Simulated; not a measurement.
BaSi₂:
```yaml
crystal:
  lattice:
    - [4.07057, 0.00000, 0.00000]
    - [-2.03529, 3.52522, 0.00000]
    - [0.00000, 0.00000, 5.33669]
  atoms:
    - { symbol: Ba, position: [0.00000, 0.00000, 0.00000] }
    - { symbol: Si, position: [0.66667, 0.33333, 0.56392] }
    - { symbol: Si, position: [0.33333, 0.66667, 0.43608] }
```

Relaxed with PBE. Special points in fractions of this cell's reciprocal vectors: Γ (0.000, 0.000, 0.000); M (0.500, 0.000, 0.000); K (0.333, 0.333, 0.000); A (0.000, 0.000, 0.500); L (0.500, 0.000, 0.500); H (0.333, 0.333, 0.500).

Question: List the band energies nearest the Fermi level at these points for PBE (plane waves, PAW).

Answer: In eV from the Fermi level; about four levels below and three above (degenerate sets whole), none deeper than 8.9 eV; points with the same levels are listed once.

```json
[
 {"k": "Γ", "below": "-2.96 -1.81 -1.81 -1.11", "above": "0.19 1.96 1.96"},
 {"k": "M", "below": "-3.12 -2.79 -0.75 -0.13", "above": "1.29 2.12 3.93"},
 {"k": "K", "below": "-7.79 -7.79 -4.78 -2.12 -2.12", "above": "2.04 2.04 3.43"},
 {"k": "A", "below": "-4.66 -1.61 -1.61", "above": "0.24 0.89 0.89"},
 {"k": "L", "below": "-6.97 -3.15 -2.08 -1.74", "above": "0.50 2.29 2.48"},
 {"k": "H", "below": "-8.13 -8.13 -4.02 -1.40 -1.40", "above": "1.88 3.12 3.12"}
]
```

Space group P-3m1. The first step of the workflow began from a Materials Project structure, measured or hypothetical; the Crystallography Open Database copy checked does not list it. COD files the formula under space group No. 62, 191, so this cell is another polymorph or a model. Whether it is the stable phase at ambient conditions was not checked. The PBE relaxation kept the symmetry of its start; its stability against distortions is not shown here. Scalar-relativistic: spin–orbit coupling is off unless named, which matters more the heavier the elements.

Potentials: the later of the program's two PAW sets.
